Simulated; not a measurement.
Question: Each is relaxed and computed with r²SCAN (plane waves, PAW). Which is the only metal?
(A) GaAs, I-4m2 (Ga on 2c, As on 2a)
(B) AlGaAs2, R3m (Al on 3a, Ga on 3a, As on 3a, As on 3a)
(C) AlGaN2, P-4m2 (Al on 1c, Ga on 1a, N on 2g)
(D) Ga2AsP, R3m (Ga on 3a, Ga on 3a, P on 3a, As on 3a)

Answer: A, GaAs, I-4m2 (Ga on 2c, As on 2a). GaAs: metal; Ga2AsP: gap 1.46 eV (direct); AlGaAs2: gap 1.34 eV (direct); AlGaN2: gap 3.37 eV (direct). Not the usual ambient phase: GaAs, I-4m2 (Ga on 2c, As on 2a). Standing as an ambient phase not checked: Ga2AsP, R3m (Ga on 3a, Ga on 3a, P on 3a, As on 3a); AlGaAs2, R3m (Al on 3a, Ga on 3a, As on 3a, As on 3a); AlGaN2, P-4m2 (Al on 1c, Ga on 1a, N on 2g). Perhaps ordered models of mixed-site phases: Ga2AsP, R3m (Ga on 3a, Ga on 3a, P on 3a, As on 3a); AlGaAs2, R3m (Al on 3a, Ga on 3a, As on 3a, As on 3a); AlGaN2, P-4m2 (Al on 1c, Ga on 1a, N on 2g). All cells were relaxed under the symmetry of their starts (and spin orders); stability against distortions was not tested throughout. Scalar-relativistic: spin–orbit coupling is off unless named, which matters more the heavier the elements.

Potentials: the later of the program's two PAW sets.
